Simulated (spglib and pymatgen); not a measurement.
# CdCl2 in R-3m

Space group R-3m, hexagonal axes (No. 166); a = 3.8572 Å, b = 3.8572 Å, c = 18.3172 Å, α = 90.00°, β = 90.00°, γ = 120.00°

```
atom  site  symmetry       x       y       z
----  ----  --------  ------  ------  ------
Cd      3a       -3m  0.0000  0.0000  0.0000
Cl      6c        3m  0.0000  0.0000  0.2546
```

The cell is strained by +2 % along [010]; perpendicular directions and fractional coordinates are kept.

Q: Which space group has the crystal after this change?

A: Monoclinic, point group 2/m (order 4, from 12), Pearson symbol mS6. (No energy is implied.) Sites in one of the equivalent settings:

Space group C2/m (No. 12); a = 6.6809 Å, b = 3.9344 Å, c = 6.4992 Å, α = γ = 90.00°, β = 110.04°

| atom | site | symmetry | x | y | z |
|---|---|---|---|---|---|
| Cd | 2a | 2/m | 0.0000 | 0.0000 | 0.0000 |
| Cl | 4i | m | 0.7454 | 0.0000 | 0.2361 |

Coordinates from mp-22881 of the Materials Project (computed, not measured). Analysis: spglib and pymatgen, 0.01 Å.
